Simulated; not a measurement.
CuI:
```yaml
crystal:
  lattice:
    - [4.07025, 0.00000, 0.00000]
    - [0.00000, 4.07025, 0.00000]
    - [0.00000, 0.00000, 6.40496]
  atoms:
    - { symbol: Cu, position: [0.50000, 0.50000, 0.00000] }
    - { symbol: Cu, position: [0.00000, 0.00000, 0.00000] }
    - { symbol: I, position: [0.50000, 0.00000, 0.26355] }
    - { symbol: I, position: [0.00000, 0.50000, 0.73645] }
```

Relaxed with r²SCAN+D4.

Q: Give charges and volumes of the independent atoms from Bader basins, the unnamed program at the r²SCAN+D4 level (PAW).

A: 

| atom | Bader charge (e) | Bader volume (Å³) |
|---|---|---|
| Cu1 | +0.36 | 14.5 |
| I3 | -0.36 | 38.6 |

Space group P4/nmm. The first step of the workflow began from a Materials Project structure, measured or hypothetical; the Crystallography Open Database copy checked does not list it. It is not the phase usual at ambient conditions (space group No. 216). The r²SCAN+D4 relaxation kept the symmetry of its start; whether a distortion lowers the energy is not shown. No spin polarisation was allowed. Scalar-relativistic: spin–orbit coupling is off unless named, which matters more the heavier the elements.

Potentials: the later of the program's two PAW sets.
